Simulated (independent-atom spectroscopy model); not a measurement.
Simulated primary fluorescence of a thick homogeneous sample (Sherman equation, xraylib cascade cross sections); no secondary enhancement or detector response. Only a fixed set of main lines is modelled (Kα, Kβ; from Sc Lℓ, Lη, Lα, Lβ1-4,6,15, Lγ1-3; from Gd Mα and Mβ, which are rough), and Siegbahn partners within 80 eV are merged at their weighted mean. Lines under 1 keV or 0.3 % are left out. Conditions: 20.216 keV photons, incidence 90°, take-off 30° from the surface.

Q: Every element of the compound shows at least one peak. Which elements are present, and in what ratio?

```tsv
energy (keV)	relative intensity
1.709	1.4
1.766	0.37
7.173	3.3
8.140	94.4
8.428	1.7
9.213	13.9
9.316	1.4
9.343	79.5
9.488	18.7
9.651	23.4
10.532	100.0
10.895	10.1
11.251	4.7
11.724	12.7
11.864	0.48
```

A: Ta₅As₄. Assignments: 1.709 Ta Mα1,2, 1.766 Ta Mβ, 7.173 Ta Lℓ, 8.140 Ta Lα1,2, 8.428 Ta Lη, 9.213 Ta Lβ4, 9.316 Ta Lβ6, 9.343 Ta Lβ1, 9.488 Ta Lβ3, 9.651 Ta Lβ2,15, 10.532 As Kα1,2, 10.895 Ta Lγ1, 11.251 Ta Lγ2,3, 11.724 As Kβ1,3, 11.864 As Kβ2. In a thick sample the intensity ratios also depend on absorption in the matrix, so the composition follows only by matching a full calculation.
